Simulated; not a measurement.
**TeSe₂ under strains and displacements**

Level of theory: DFT PBEsol, scalar-relativistic, plane waves, PAW.

Cutoff 420 eV; k points 10×10×8 on the computed 3-atom cell (Γ-centred); Gaussian smearing, width 0.05 eV; no spin polarisation.

Reference cell:

```
Te Se
1.0
     4.04396   -2.18566    0.00000
     4.04396    2.18566    0.00000
    -0.14647    0.00000    5.28377
Te Se
1 2
Cartesian
  3.9707 -1.1093 2.6419
  3.0391 1.6475 4.4396
  4.9024 1.6475 0.8441
```

Each variant moves atoms of this cell by the vectors given, if any (Å), and then applies a symmetric strain (tensor components, Cartesian axes). The reference cell isn't relaxed at this level. Energies are per atom at zero smearing, counted from the lowest variant. Pressure is positive in compression.

1. strain (xx yy zz yz xz xy, %) -0.14 5.51 6.22 -1.60 -0.38 -0.06; moves: Te1 (0.031, 0.056, 0.065); Se2 (-0.009, -0.116, -0.063); Se3 (-0.022, 0.060, -0.001)
2. strain (xx yy zz yz xz xy, %) -1.52 2.38 3.56 0.00 4.00 0.00; moves: Te1 (0.000, -0.026, 0.000); Se2 (-0.049, 0.013, -0.050); Se3 (0.049, 0.013, 0.050)
3. strain (xx yy zz yz xz xy, %) 1.74 0.22 5.48 1.00 0.23 -0.30; moves: Te1 (0.005, 0.016, 0.028); Se2 (0.018, -0.006, -0.025); Se3 (-0.023, -0.010, -0.004)

| result | ΔE (meV/atom) | P (GPa) | largest force (eV/Å) | gap on mesh (eV) |
| --- | --- | --- | --- | --- |
| A | 79.3 | -6.14 | 1.09 | 0.40 |
| B | 13.1 | -3.30 | 0.76 | 0.34 |
| C | 0.0 | -4.37 | 0.48 | 0.62 |

**Question.** Which variant gave which result?

**Answer.** A is 1, B is 2, C is 3. The pressure falls as the cell grows: from the smallest volume to the largest the variants are 2, 3, 1.

Spin-orbit coupling is left out, which matters for the bands of heavy elements.

Time and hardware: 3 timed runs behind this (PBEsol single point; inputs of 3 atoms) needed 25 to 63 s of wall time each, on one thread (processor not recorded). Launch command: `dft run input.yaml --threads 1 --pin off --max-ram 1331MiB --backend cpu --events-out ev --progress --plain --runs-dir out`. The program was a development build.
